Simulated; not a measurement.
Input:

Input:
```yaml
crystal:
  lattice:
    - [3.5086289606, 0.0, 0.0]
    - [0.0, 4.1337368975, 0.0]
    - [0.0, 0.0, 5.9293117385]
  atoms:
    - { symbol: Ca, position: [0.0, 0.1436489759, 0.7021077048] }
    - { symbol: Ca, position: [0.0, 0.8563510241, 0.2021077048] }
    - { symbol: F, position: [0.5, 0.0863975626, 0.9793967319] }
    - { symbol: F, position: [0.5, 0.9136024374, 0.4793967319] }
    - { symbol: F, position: [0.0, 0.6320113311, 0.8514955634] }
    - { symbol: F, position: [0.0, 0.3679886689, 0.3514955634] }
kpoints:
  mp_grid: { grid: [6, 5, 4] }
  band_path:
    path:
      - [[0.0, 0.0, 0.0], [0.5, 0.0, 0.0], [0.5, 0.5, 0.0], [0.0, 0.5, 0.0], [0.0, 0.0, 0.0], [0.0, 0.0, 0.5], [0.5, 0.0, 0.5], [0.5, 0.5, 0.5], [0.0, 0.5, 0.5], [0.0, 0.0, 0.5]]  # Γ-X-S-Y-Γ-Z-U-R-T-Z
      - [[0.5, 0.0, 0.0], [0.5, 0.0, 0.5]]  # X-U
      - [[0.0, 0.5, 0.0], [0.0, 0.5, 0.5]]  # Y-T
      - [[0.5, 0.5, 0.0], [0.5, 0.5, 0.5]]  # S-R
      - [[0.5, 0.5, 0.0], [0.0, 0.0, 0.0]]
    npoints: 3
hamiltonian:
  xc: hse06
  pseudopotentials: { kind: paw }
scf:
  n_extra_bands: 8
  occupations: { method: fixed }
checkpoint: { write: static.run }
output:
  forces: true
  stress: true
  eigenvalues: true
  dos:
    e_range: [-15.0, 12.0]
    de: 0.05
    projected: { site_lists: { cell: [Ca, F] } }
```

Output (shortened):

```
WARN output.stress: scf.convergence.dr2_threshold = 1e-7 eV (the SCF's general default) is looser than the 6e-10 eV advised for a printed stress (1e-10 eV for …
WARN output.stress: scf.exx.energy_threshold = 1e-6 eV is looser than the 6e-8 eV advised for a stress under a hybrid functional (1e-8 eV for each atom of the …
Pseudopotential: Ca, paw, valence charge 10
Pseudopotential: F, paw, valence charge 7
Functional definition: HSE06
davidson cushion auto → on  (no smearing: the cushion is to keep the highest requested band from converging to the state above it …
Crystal: 6 atoms, lattice volume = 85.997 Å³
Basis set: ecut = 420 eV, 1661 PW (Γ), exchange–correlation on 48×60×80 points (8 copies of the dense FFT grid, shifted against one another)
Bands: 32, of which v1, the nominal top of the filled ones, is band 24 counted from 1 (23 counted from 0)
Symmetry: 4 space group operations
Space group: Pmc21 (ITA 26), of the structure as read, at distance tolerance 4.4e-5 Å
k-points: 36 of 120 (time reversal used)
SCF iter   1: F=—  HF=-6878.523650 eV  |F-HF|=—  |Δ(HF+E_count)|=         —  Δρ=8.79e-4  dr2=2.78e-4  ethr=1.77e-3  ⟨swp⟩=2.0  Hψ=9032  notcnv=0
preconditioner: auto → none
SCF iter   2: F=-6878.524580 eV  HF=-6878.524337 eV  |F-HF|=2.43e-4  |Δ(HF+E_count)|=   6.87e-4  Δρ=4.43e-4  dr2=6.08e-5  ethr=5.80e-7  ⟨swp⟩=3.9  Hψ=3500  notcnv=0
SCF 1 stopped early in 2 iterations: F = -6878.524580 eV  dr2 = 6.08e-5
Crystal: 6 atoms, lattice volume = 85.997 Å³
Exchange kernel: α = 0.2500, screened, ω = 0.2079 Å⁻¹, Wigner–Seitz truncation, v(0) = 1046.2040 eV·Å³, q-mesh 6×5×4, nearest image of the exchange supercell L …
Frozen-core exchange: fock
SCF iter   1: F=—  HF=-6879.589711 eV  |F-HF|=—  |Δ(HF+E_count)|=         —  Δρ=1.00e-2  dr2=1.12e-1  ethr=1.27e-6  ⟨swp⟩=8.0  Hψ=6359  notcnv=0
preconditioner: auto → none
SCF iter   2: F=—  HF=-6879.555623 eV  |F-HF|=—  |Δ(HF+E_count)|=   3.41e-2  Δρ=7.11e-3  dr2=1.45e-2  ethr=1.27e-6  ⟨swp⟩=5.0  Hψ=5071  notcnv=0
SCF iter   3: F=—  HF=-6879.568233 eV  |F-HF|=—  |Δ(HF+E_count)|=   1.26e-2  Δρ=2.51e-3  dr2=3.62e-3  ethr=1.27e-6  ⟨swp⟩=4.4  Hψ=4370  notcnv=0
SCF iter   4: F=—  HF=-6879.566874 eV  |F-HF|=—  |Δ(HF+E_count)|=   1.36e-3  Δρ=1.05e-3  dr2=5.97e-4  ethr=1.27e-6  ⟨swp⟩=4.0  Hψ=3425  notcnv=0
iter 5 solved again at ethr=3.39e-9 eV; its pass at ethr=9.85e-7 eV (dr2=1.63e-6 eV) is discarded
SCF iter   5: F=—  HF=-6879.566682 eV  |F-HF|=—  |Δ(HF+E_count)|=   1.92e-4  Δρ=7.56e-5  dr2=7.61e-5  ethr=3.39e-9  ⟨swp⟩=4.0  Hψ=7095  notcnv=0
SCF iter   6: F=—  HF=-6879.567566 eV  |F-HF|=—  |Δ(HF+E_count)|=   8.85e-4  Δρ=6.85e-4  dr2=2.62e-4  ethr=2.89e-9  ⟨swp⟩=5.9  Hψ=5465  notcnv=0
SCF iter   7: F=-6879.567476 eV  HF=-6879.567477 eV  |F-HF|=1.36e-6  |Δ(HF+E_count)|=   8.89e-5  Δρ=3.29e-5  dr2=1.33e-6  ethr=2.89e-9  ⟨swp⟩=5.0  Hψ=4687  notcnv=0
SCF 2 stopped early in 7 iterations: F = -6879.567476 eV  dr2 = 1.33e-6
  Residual-converged pass: ⟨swp⟩=3.0  Hψ=2715  notcnv=0  max |occ|·‖R‖ = 6.5e-6 eV (tolerance 6.7e-6 eV)  dr2=1.33e-6  dr2_onsite=6.89e-8  max |Δocc| = 0.0e0
hybrid outer 1: dexx = +1.934e-2 eV, tail = 2.95e-5 eV
Crystal: 6 atoms, lattice volume = 85.997 Å³
Exchange kernel: α = 0.2500, screened, ω = 0.2079 Å⁻¹, Wigner–Seitz truncation, v(0) = 1046.2040 eV·Å³, q-mesh 6×5×4, nearest image of the exchange supercell L …
Frozen-core exchange: fock
SCF iter   1: F=—  HF=-6879.567786 eV  |F-HF|=—  |Δ(HF+E_count)|=         —  Δρ=9.42e-5  dr2=5.66e-6  ethr=3.07e-7  ⟨swp⟩=4.1  Hψ=3262  notcnv=0
preconditioner: auto → none
SCF iter   2: F=—  HF=-6879.567785 eV  |F-HF|=—  |Δ(HF+E_count)|=   1.84e-6  Δρ=2.01e-5  dr2=1.12e-7  ethr=6.54e-9  ⟨swp⟩=4.0  Hψ=3487  notcnv=0
SCF iter   3: F=—  HF=-6879.567785 eV  |F-HF|=—  |Δ(HF+E_count)|=   4.33e-7  Δρ=1.46e-5  dr2=1.12e-7  ethr=8.56e-11  ⟨swp⟩=5.9  Hψ=4507  notcnv=0  defer=1
SCF iter   4: F=—  HF=-6879.567785 eV  |F-HF|=—  |Δ(HF+E_count)|=   3.14e-8  Δρ=5.21e-6  dr2=1.50e-8  ethr=8.56e-11  ⟨swp⟩=4.0  Hψ=3733  notcnv=0
SCF iter   5: F=-6879.567785 eV  HF=-6879.567785 eV  |F-HF|=4.10e-10  |Δ(HF+E_count)|=   4.02e-9  Δρ=1.00e-6  dr2=6.51e-10  ethr=1.59e-11  ⟨swp⟩=3.0  Hψ=3017  notcnv=0
SCF 3 converged in 5 iterations: F = -6879.567785 eV  dr2 = 6.51e-10
  Residual-converged pass: ⟨swp⟩=3.0  Hψ=2507  notcnv=0  max |occ|·‖R‖ = 7.5e-7 eV (tolerance 7.7e-7 eV)  dr2=6.40e-10  dr2_onsite=6.19e-11  max |Δocc| = 0.0e0
hybrid outer 2: dexx = +5.959e-7 eV, tail = 1.39e-8 eV, Δε = 1.86e-3 eV (about 4.24e-5 eV left of the loop's levels), ΔF = 1.85e-3 eV/Å (tail 3.74e-4)
the search or the solves at the SCF's close seem to have found levels that the self-consistency loop had missed (the run counts 4) …
NSCF: frozen V_eff on 44 k-points
hybrid SCF converged: 2 outer / 12 inner (+2 warm-up), last move |dexx| = 5.96e-7 eV, tail = 1.39e-8 eV
Stability not checked (fock_operator)
Free energy (F): -6879.567785 eV
Frozen-core exchange: fock
Harris-Foulkes:  -6879.567785 eV  (|F-HF|=4.10e-10)
Internal energy: -6879.567785 eV  (E = F + TS)
E sigma→0 (E₀):  -6879.567785 eV
Fermi energy:    1.340001 eV
--- Per-component energies (eV) ---
  E_band       = -511.322468
  E_kinetic    = 1394.644982
  E_local      = -3744.776897  (includes V_loc(G=0)·N_el)
  E_nonlocal   = 414.129070
  E_hartree    = 1344.009239
  E_xc         = -477.780306
  E_vxc        = -600.012764  (∫ρ·V_xc dr)
  E_exx        = -164.693895  (= α·E_x^exact, valence–valence)
  E_paw        = -2477.014570  (= ΣΔE_a)
  E_vpaw       = -333.946754  (= ΣTr[D̂ρ^β])
  E_aug_tail   = 0.008204  (compensation charges beyond the density's cutoff)
  E_ewald      = -3167.668369
  E_core_change = -0.425242  (= ΣΔE_core)
  E_smearing   =  0.000000  (= −TS)
  E_closure    =  0.000000  (closes the sum)
  Σ components = -6879.567785   (vs F -6879.567785, Δ=9.09e-13)
  [band-id]    e_kinetic+e_local+e_nonlocal+2·e_hartree+e_vxc+2·e_exx+e_vpaw+e_augmentation_tail = -511.323471   (vs E_band -511.322468, Δ=-1.00e-3)
--- Forces (eV/Å), atoms counted from 1 ---
  atom   1  Ca     0.00000000     0.00155768     0.00157098
  atom   2  Ca     0.00000000    -0.00155768     0.00157098
  atom   3  F      0.00000000    -0.00008451    -0.00219136
  atom   4  F      0.00000000     0.00008451    -0.00219136
  atom   5  F      0.00000000    -0.00110572     0.00061031
  atom   6  F      0.00000000     0.00110572     0.00061031
  max |Σ_I F_I| component: 2.01e-5 eV/Å
--- Stress (GPa, compression-positive) ---
        0.009711       0.000000       0.000000
        0.000000      -0.001654       0.000000
        0.000000       0.000000       0.020062
  P = ⅓ Tr σ = 0.0094 GPa (0.094 kbar)
--- Band table (eV; the first three rows and the last of 36) ---
  k-point 0: bands = ["-37.3555", "-37.2767", "-20.6745", "-20.2780", "-19.8207", "-19.7744", "-16.8605", "-16.8363", "-16.7938", "-16.7547", "-16.6738", "-16.3466", "-1.1325", "-0.8475", "-0.7970", "-0.6660", "-0.3083", "-0.1662", "0.1449", "0.6100", …
  k-point 1: bands = ["-37.3441", "-37.2884", "-20.6194", "-20.3390", "-19.8143", "-19.7811", "-16.8452", "-16.8305", "-16.8021", "-16.7703", "-16.6209", "-16.3919", "-0.9485", "-0.7713", "-0.7619", "-0.6152", "-0.3624", "-0.1867", "-0.0279", "0.3760", …
  k-point 2: bands = ["-37.3163", "-37.3163", "-20.4822", "-20.4822", "-19.7977", "-19.7977", "-16.8166", "-16.8166", "-16.8079", "-16.8079", "-16.5034", "-16.5034", "-0.7349", "-0.7349", "-0.4904", "-0.4904", "-0.4385", "-0.4385", "-0.0504", "-0.0504", …
  k-point 35: bands = ["-37.2858", "-37.2858", "-20.2948", "-20.2948", "-20.2787", "-20.2787", "-16.8732", "-16.8732", "-16.7287", "-16.7287", "-16.3047", "-16.3047", "-1.1512", "-1.1512", "-0.8409", "-0.8409", "-0.1691", "-0.1691", "0.1378", "0.1378", …
```

Cost: roughly 10 core-minutes on shared cores.

Space group Pmc2_1. The first step of the workflow began from a Materials Project structure, measured or hypothetical; the Crystallography Open Database copy checked does not list it. It is not the phase usual at ambient conditions (space group No. 225). The cell was relaxed with HSE06 under the symmetry of its start; its stability against distortions is not shown here.

Potentials: the later of the program's two PAW sets.

The program is a plane-wave DFT code.
